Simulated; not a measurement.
The relaxed structure here is a generated cell of Hf: the first start was made by placing the elements on the sites of a structure type, and the end was not matched to a known phase here, so it may be hypothetical. Known forms of Hf include space group No. 194.

A relaxed structure of Hf. Level of theory: r2SCAN (plane waves to 500 eV, PAW, scalar-relativistic).

```cif
data_Hf
_chemical_formula_sum 'Hf1'
_space_group_name_H-M_alt 'P 1'
_space_group_IT_number 1
_cell_length_a 2.89447
_cell_length_b 2.89447
_cell_length_c 2.89447
_cell_angle_alpha 90.000
_cell_angle_beta 90.000
_cell_angle_gamma 90.000
loop_
_space_group_symop_operation_xyz
  'x, y, z'
loop_
_atom_site_label
_atom_site_type_symbol
_atom_site_fract_x
_atom_site_fract_y
_atom_site_fract_z
_atom_site_occupancy
Hf1 Hf 0.00000 0.00000 0.00000 1
```

### Question
Determine the symmetry and give the standard cell with its independent sites.

### Answer
Space group Pm-3m (No. 221); a = b = c = 2.894 Å, α = β = γ = 90.00°

```json
[
 {"atom": "Hf", "site": "1a", "symmetry": "m-3m", "x": "0.0000", "y": "0.0000", "z": "0.0000"}
]
```

This is the simple cubic type.

### Question
Give the shortest distances between elements (the closest pairs, up to four, under 3.6 Å).

### Answer
Hf–Hf 2.89 Å.

Volume per atom: 24.25 Å³
Density: 12.22 g/cm³
Band gap: zero (metallic)
Density of states at the Fermi level: about 1.6 states/eV/atom (0.05 eV Fermi–Dirac broadening, 16×16×16 k-mesh)

The run was done without spin polarisation, so magnetic order was not tested.

The run could not lose the symmetry of its start, so the end can be a saddle point.
